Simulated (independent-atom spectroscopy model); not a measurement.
CaHCl: X-ray fluorescence

Material: CaHCl, density 2.499 g/cm³ (from a cell in the Crystallography Open Database). Simulated primary fluorescence of a thick homogeneous sample (Sherman equation, xraylib cascade cross sections); no secondary enhancement or detector response. Only a fixed set of main lines is modelled (Kα, Kβ; from Sc Lℓ, Lη, Lα, Lβ1-4,6,15, Lγ1-3; from Gd Mα and Mβ, which are rough), and Siegbahn partners within 80 eV are merged at their weighted mean. Lines under 1 keV or 0.3 % are left out.

Input settings:

```yaml
task: "xrf"
elements: ["Ca", "H", "Cl"]
counts: [1, 1, 1]
density: 2.499   # g/cm^3
photon_energy: 30.0   # keV
incidence_angle: 45   # deg
take_off_angle: 45   # deg
```

Conditions: 30 keV photons, incidence 45°, take-off 45° from the surface.

```
energy (keV)  assignment  relative intensity  depth (μm)
       2.622    Cl Kα1,2                50.1         9.3
       2.816    Cl Kβ1,3                 4.9          11
       3.690    Ca Kα1,2               100.0         5.8
       4.013    Ca Kβ1,3                15.8         7.3
```

The depth is the 1/e sampling depth of each line in this geometry.

Problem. How do the shares of the listed intensity compare with the atomic fractions?

Solution. Ca: 67.8 % of the intensity, 33.3 % of the atoms; Cl: 32.2 % of the intensity, 33.3 % of the atoms. Excitation, fluorescence yield and absorption in the matrix differ from line to line. No peak is listed for H (not excited, outside the range or under the cut).
